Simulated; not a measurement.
LaSF:
```yaml
crystal:
  lattice:
    - [4.05476, 0.00000, 0.00000]
    - [0.00000, 4.05476, 0.00000]
    - [0.00000, 0.00000, 6.97069]
  atoms:
    - { symbol: La, position: [0.00000, 0.50000, 0.77004] }
    - { symbol: La, position: [0.50000, 0.00000, 0.22996] }
    - { symbol: S, position: [0.50000, 0.00000, 0.65166] }
    - { symbol: S, position: [0.00000, 0.50000, 0.34834] }
    - { symbol: F, position: [0.50000, 0.50000, 0.00000] }
    - { symbol: F, position: [0.00000, 0.00000, 0.00000] }
```

Relaxed with r²SCAN.

Give charges and volumes of the independent atoms from Bader basins, r²SCAN (plane waves, PAW).



| atom | Bader charge (e) | Bader volume (Å³) |
|---|---|---|
| La1 | +2.10 | 18.8 |
| S3 | -1.27 | 26.4 |
| F5 | -0.83 | 12.2 |

Space group P4/nmm. The first step of the workflow began from a Materials Project structure, measured or hypothetical; the Crystallography Open Database files this formula in space group No. 129, but the cells were not matched. Whether it is the stable phase at ambient conditions was not checked. Symmetry was held in the r²SCAN relaxation; its stability against distortions is not shown here. Spin–orbit coupling is left out wherever it is not named.

Potentials: the later of the program's two PAW sets.
